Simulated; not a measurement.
## Data sheet: SnO₂ (DFT)

SnO2:
```cif
data_O4Sn2
_chemical_formula_sum 'Sn2 O4'
_space_group_name_H-M_alt 'P 1'
_space_group_IT_number 1
_cell_length_a 3.59276
_cell_length_b 3.59276
_cell_length_c 5.53192
_cell_angle_alpha 90.000
_cell_angle_beta 90.000
_cell_angle_gamma 90.000
loop_
_space_group_symop_operation_xyz
  'x, y, z'
loop_
_atom_site_label
_atom_site_type_symbol
_atom_site_fract_x
_atom_site_fract_y
_atom_site_fract_z
_atom_site_occupancy
Sn1 Sn 0.00000 0.00000 0.00000 1
Sn2 Sn 0.50000 0.50000 0.50000 1
O1 O 0.00000 0.50000 0.17682 1
O2 O 0.00000 0.50000 0.67682 1
O3 O 0.50000 0.00000 0.32318 1
O4 O 0.50000 0.00000 0.82318 1
```

Space group P4_2/nmc (No. 137); conventional cell a = b = 3.5928 Å, c = 5.5319 Å, α = β = γ = 90.00°.

Method: PBE (plane waves, PAW). Structure relaxed to zero pressure with the same functional. Other levels are named where they apply.

### Cell and energy

- Volume per atom = 11.90 Å³
- Density = 7.01 g/cm³
- Formation energy from the elements (no fitted shifts) = -1.44 eV/atom

### Electronic structure

- Band gap = 0.79 eV (indirect)
- Valence-band maximum = at M
- Conduction-band minimum = at Γ
- Smallest direct gap on the standard path = 0.83 eV
- Electron effective mass = 0.13, 0.13, 0.16 mₑ (principal values)
- Electron effective mass with spin–orbit coupling = 0.13, 0.13, 0.16 mₑ (principal values)
- Gap with spin–orbit coupling = 0.79 eV

### Mechanics

- Bulk modulus (Birch–Murnaghan fit) = 1240 kbar
- Pressure derivative B′ = 6.6

The cell is a constructed one: a structure type filled with these elements; neither database checked (COD, Materials Project) lists it. It is not the phase usual at ambient conditions (space group No. 136). Symmetry was held in the PBE relaxation; whether a distortion lowers the energy is not shown. The references are the lowest solids computed at this level, not always the standard phases (solids in place of the gases). Spin–orbit coupling is left out wherever it is not named.

Potentials: the later of the program's two PAW sets.
